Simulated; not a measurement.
CaTiO$_{3}$ (cubic perovskite, Pm-3m), a = b = c = 3.8822 Å, α = β = γ = 90.00°.

Relaxed with PBE.

**Question.** Decompose the optical modes at the zone centre into irreducible representations, and say which are infrared and Raman allowed.

**Answer.** Point group m-3m: Γ_opt = 3T1u + T2u. Infrared: T1u. Raman: none.

**Question.** Assign frequencies (DFPT, PBE in a plane-wave PAW code; without the LO–TO term).

**Answer.** T1u 151i, T1u 155, T2u 161, T1u 557 cm⁻¹.

A made-up cell: these elements were put on the sites of a structure type; the Crystallography Open Database files this formula in space group No. 221, but the cells were not matched. Whether it is the stable phase at ambient conditions was not checked. The PBE relaxation kept the symmetry of its start. At this level the phase is dynamically unstable (imaginary phonons). The run is not spin-polarised.

Potentials: the later of the program's two PAW sets.
